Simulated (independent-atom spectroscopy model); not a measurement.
Simulated: specular X-ray reflectivity by Parratt recursion with Névot-Croce roughness and Henke factors; no beam divergence or background; θ is the grazing angle of incidence, not 2θ. Photon energy 10000 eV (λ = 1.2398 Å).

Q: A film of PbS lies on Si (density 2.33 g/cm³, roughness 0.31 nm). What thickness, density and surface roughness give this curve?

```
θ (°)  log₁₀ R
 0.08    -0.02
 0.11    -0.03
 0.14    -0.04
 0.17    -0.05
  0.2    -0.07
 0.23    -0.10
 0.26    -0.19
 0.29    -0.57
 0.32    -1.28
 0.35    -1.03
 0.38    -1.40
 0.41    -2.21
 0.44    -1.79
 0.47    -1.69
  0.5    -2.01
 0.53    -2.77
 0.56    -2.47
 0.59    -2.19
 0.62    -2.30
 0.65    -2.82
 0.68    -3.31
 0.71    -2.75
 0.74    -2.60
 0.77    -2.81
  0.8    -3.42
 0.83    -3.57
 0.86    -3.06
 0.89    -2.97
 0.92    -3.21
 0.95    -3.88
 0.98    -3.83
 1.01    -3.36
 1.04    -3.29
 1.07    -3.55
  1.1    -4.24
 1.13    -4.09
 1.16    -3.63
 1.19    -3.57
 1.22    -3.84
 1.25    -4.53
 1.28    -4.36
 1.31    -3.90
 1.34    -3.83
 1.37    -4.09
  1.4    -4.78
 1.43    -4.64
 1.46    -4.15
 1.49    -4.07
 1.52    -4.32
 1.55    -5.00
 1.58    -4.91
 1.61    -4.40
 1.64    -4.30
 1.67    -4.53
  1.7    -5.18
 1.73    -5.19
 1.76    -4.65
 1.79    -4.53
 1.82    -4.73
 1.85    -5.35
```

A: The curve was made with thickness 23.1 nm, density 6.91 g/cm³ and roughness 0.32 nm. In a fit the fringe spacing fixes the thickness, the fringe contrast, and the critical angle where the film's is the higher one, the density, and the decay at high angle the roughness. Three successive clear minima on this grid, from 1.4° to 1.73°, give λ/(2Δsin θ) ≈ 22 nm without a refraction correction.
